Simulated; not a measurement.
# Property card for InSb

InSb:
```cif
data_In2Sb2
_chemical_formula_sum 'In2 Sb2'
_space_group_name_H-M_alt 'P 1'
_space_group_IT_number 1
_cell_length_a 4.23479
_cell_length_b 4.23479
_cell_length_c 7.34731
_cell_angle_alpha 90.000
_cell_angle_beta 90.000
_cell_angle_gamma 120.000
loop_
_space_group_symop_operation_xyz
  'x, y, z'
loop_
_atom_site_label
_atom_site_type_symbol
_atom_site_fract_x
_atom_site_fract_y
_atom_site_fract_z
_atom_site_occupancy
In1 In 0.00000 0.00000 0.00000 1
In2 In 0.00000 0.00000 0.50000 1
Sb1 Sb 0.33333 0.66667 0.25000 1
Sb2 Sb 0.66667 0.33333 0.75000 1
```

Space group P6_3/mmc (No. 194), NiAs type; conventional cell a = b = 4.2348 Å, c = 7.3473 Å, α = β = 90.00°, γ = 120.00°.

Method: r²SCAN in a plane-wave PAW code. The cell and atoms are relaxed at this level. Other levels are named where they apply.

Cell and energy:

```
Quantity                                                       Result
-----------------------------------------------------  --------------
Volume per atom                                              28.53 Å³
Density                                                    6.89 g/cm³
Formation energy from the elements (no fitted shifts)  -0.017 eV/atom
```

Electronic structure:

```
Property                                                                    Result
------------------------------------  --------------------------------------------
Electronic character                                             metallic (no gap)
Density of states at the Fermi level  0.49 states/eV per atom (mean over ±0.08 eV)
Gap with spin–orbit coupling                                       none (metallic)
```

Mechanics:

```
Property                              Result
----------------------------------  --------
Bulk modulus (Birch–Murnaghan fit)  52.7 GPa
Pressure derivative B′                   4.8
```

Charges:

```
Item                          Value
-------------  --------------------
Bader charges  In +0.49, Sb -0.49 e
```

The start of the workflow was typed in or built on a structure type; neither database checked (COD, Materials Project) lists it. It is not the phase usual at ambient conditions (space group No. 216). The r²SCAN relaxation kept the symmetry of its start; its stability against distortions is not shown here. The references are the lowest solids computed at this level, not always the standard phases. Spin–orbit coupling is left out wherever it is not named.

Potentials: the earlier of the program's two PAW sets. The files were generated under PBE; for other functionals the program regenerates the frozen cores, and for LDA and PBEsol the local potential too.
